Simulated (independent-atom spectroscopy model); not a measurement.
**X-ray reflectivity of In₂O₃ / Al₂O₃**

Model calculation of the specular X-ray reflectivity by Parratt recursion with Névot-Croce roughness and Henke factors; no beam divergence or background; θ is the grazing angle of incidence, not 2θ. Photon energy 6930.3 eV; layers from the top.

```csv
layer,density (g/cm³),thickness (nm),roughness of its top (nm)
In₂O₃,6.94,8.16,0.2
Al₂O₃,3.95,substrate,0.8
```

(θ (°), log₁₀ R): (0.100, -0.02), (0.150, -0.04), (0.200, -0.05), (0.250, -0.07), (0.300, -0.10), (0.350, -0.26), (0.400, -0.44), (0.450, -0.64), (0.500, -0.86), (0.550, -1.12), (0.600, -1.42), (0.650, -1.76), (0.700, -2.10), (0.750, -2.37), (0.800, -2.47), (0.850, -2.46), (0.900, -2.44), (0.950, -2.45), (1.000, -2.50), (1.050, -2.58), (1.100, -2.70), (1.150, -2.85), (1.200, -3.02), (1.250, -3.19), (1.300, -3.32), (1.350, -3.40), (1.400, -3.43), (1.450, -3.43), (1.500, -3.43), (1.550, -3.44), (1.600, -3.48), (1.650, -3.54), (1.700, -3.62), (1.750, -3.71), (1.800, -3.80), (1.850, -3.89), (1.900, -3.97), (1.950, -4.02), (2.000, -4.06), (2.050, -4.08)

The reflectivity stays below one half from 0.4° on. Away from its ends the grid shows 1 minimum deeper than 0.02 in log₁₀ R, and log₁₀ R is -4.1 at 2.05°.
